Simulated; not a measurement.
CuInP2Te6:
```
CELL_PARAMETERS angstrom
      7.00465     0.00000     0.00000
     -3.50232     6.06620     0.00000
      0.00000     0.00000    34.00000
ATOMIC_POSITIONS crystal
  P  0.00000 0.00000 0.53155
  Te 0.96741 0.32042 0.55495
  Te 0.35301 0.03259 0.55495
  Te 0.67958 0.64699 0.55495
  Cu 0.33333 0.66667 0.54285
  In 0.66667 0.33333 0.48980
  P  0.00000 0.00000 0.46400
  Te 0.04302 0.68419 0.44505
  Te 0.64117 0.95698 0.44505
  Te 0.31581 0.35883 0.44505
```
The layer is periodic in x and y and isolated along z.

Relaxed with PBE.

Task: Tabulate the total density of states from the unnamed program at the PBE level (PAW).

Result: States/eV per cell of 10 atoms, means over 0.25 eV bins, energy of the bin centre from the valence-band maximum. The PBE gap is 0.33 eV; the bins at 0.10 and 0.35 eV each take in a band edge, so no bin in the gap is empty.

```csv
E (eV),total
-7.90,4.15
-7.65,0.00
-7.40,0.00
-7.15,0.00
-6.90,0.00
-6.65,0.00
-6.40,0.00
-6.15,0.00
-5.90,3.64
-5.65,4.36
-5.40,0.00
-5.15,7.53
-4.90,9.77
-4.65,6.70
-4.40,0.71
-4.15,4.19
-3.90,6.71
-3.65,4.39
-3.40,0.95
-3.15,6.51
-2.90,6.91
-2.65,14.55
-2.40,14.06
-2.15,8.31
-1.90,15.78
-1.65,9.39
-1.40,10.38
-1.15,9.15
-0.90,11.19
-0.65,11.12
-0.40,7.49
-0.15,2.14
0.10,0.06
0.35,0.05
0.60,0.69
0.85,4.24
1.10,9.29
1.35,4.94
1.60,2.87
1.85,5.63
2.10,6.23
2.35,6.54
2.60,8.93
2.85,6.74
3.10,2.04
3.35,4.77
3.60,1.07
3.85,7.97
4.10,8.31
4.35,7.83
4.60,7.72
```

Space group P3 (polar CuInP2S6-type). The layer was typed in or built on a layer type; whether it exists free-standing was not checked. The PBE relaxation kept the symmetry of its start; its stability against distortions is not shown here. The run is not spin-polarised. Scalar-relativistic: spin–orbit coupling is off unless named, which matters more the heavier the elements.

Potentials: the later of the program's two PAW sets.
